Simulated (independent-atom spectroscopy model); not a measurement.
## X-ray reflectivity of BN / Si

Calculated: specular X-ray reflectivity by Parratt recursion with Névot-Croce roughness and Henke factors; no beam divergence or background; θ is the grazing angle of incidence, not 2θ. Photon energy 10000 eV; layers from the top.

| layer | density (g/cm³) | thickness (nm) | roughness of its top (nm) |
| --- | --- | --- | --- |
| BN | 1.91 | 2.5 | 0.3 |
| Si | 2.33 | substrate | 0.66 |

```tsv
θ (°)	log₁₀ R
0.1	-0.01
0.15	-0.01
0.2	-0.85
0.25	-1.56
0.3	-2.02
0.35	-2.40
0.4	-2.72
0.45	-3.00
0.5	-3.26
0.55	-3.49
0.6	-3.69
0.65	-3.87
0.7	-4.03
0.75	-4.15
0.8	-4.26
0.85	-4.35
0.9	-4.42
0.95	-4.49
1	-4.56
1.05	-4.62
1.1	-4.69
1.15	-4.76
1.2	-4.83
1.25	-4.90
1.3	-4.98
1.35	-5.06
1.4	-5.14
1.45	-5.22
1.5	-5.31
1.55	-5.39
1.6	-5.48
1.65	-5.56
1.7	-5.65
1.75	-5.73
1.8	-5.81
1.85	-5.89
1.9	-5.97
1.95	-6.04
2	-6.11
2.05	-6.18
2.1	-6.25
2.15	-6.31
2.2	-6.37
2.25	-6.44
2.3	-6.50
2.35	-6.56
2.4	-6.63
2.45	-6.69
2.5	-6.75
2.55	-6.82
2.6	-6.88
2.65	-6.94
2.7	-7.01
2.75	-7.07
2.8	-7.14
2.85	-7.21
2.9	-7.27
2.95	-7.34
3	-7.40
3.05	-7.47
```

The reflectivity stays below one half from 0.2° on. Away from its ends the grid shows no minima deeper than 0.02 in log₁₀ R, and log₁₀ R is -7.5 at 3.05°.
